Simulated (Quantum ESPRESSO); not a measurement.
```xyz
9
Lattice="0.0000 5.4801 5.3173 5.4801 0.0000 5.3173 5.4801 5.4801 0.0000" Properties=species:S:1:pos:R:3 pbc="T T T"
Rb     8.2201     8.2201     7.9760
Rb     2.7400     2.7400     2.6587
Te     0.0000     0.0000     0.0000
Br     5.4801     8.2294     5.3173
Br     5.4801     2.7308     5.3173
Br     2.7308     5.4801     5.3173
Br     8.2294     5.4801     5.3173
Br     5.4801     5.4801     7.9128
Br     5.4801     5.4801     2.7219
```
The cell was made here from a computed Materials Project entry: strained by -2 % along the cube axis and by +1 % across it, atoms relaxed (PBE without dispersion, pw.x of a modified build of Quantum ESPRESSO, symmetry kept). The parent is Rb2TeBr6 in Fm-3m; whether this form has been observed was not checked. Stability against distortions was not tested.

A lattice sum over point charges, one formal value an element (Rb +1, Te +4, Br -1), with no Sternheimer factor, costs far less than a self-consistent run. Taken along the main axis of each site's self-consistent tensor, it gives:

```tsv
site	V along that axis, point charges (a.u.)
Te (atom 3)	-0.001
Br1 (atoms 4, 5, 6, 7)	0.038
Br2 (atoms 8, 9)	0.040
```

Question: How do the values of the PAW reconstruction of the field gradient on a scalar-relativistic PBE ground state (Quantum ESPRESSO, JTH datasets) compare?

Answer: 
```csv
site,"Vzz, PAW (a.u.)",PAW over point charges
Te,-0.102,–
Br1,3.740,98
Br2,3.795,96
```
  Cores are frozen. Against all-electron runs on small test molecules, this scheme's |Vzz| missed by −5 % on Br. Te had no test against all-electron runs. Spin–orbit coupling is left out, a limit on Te.
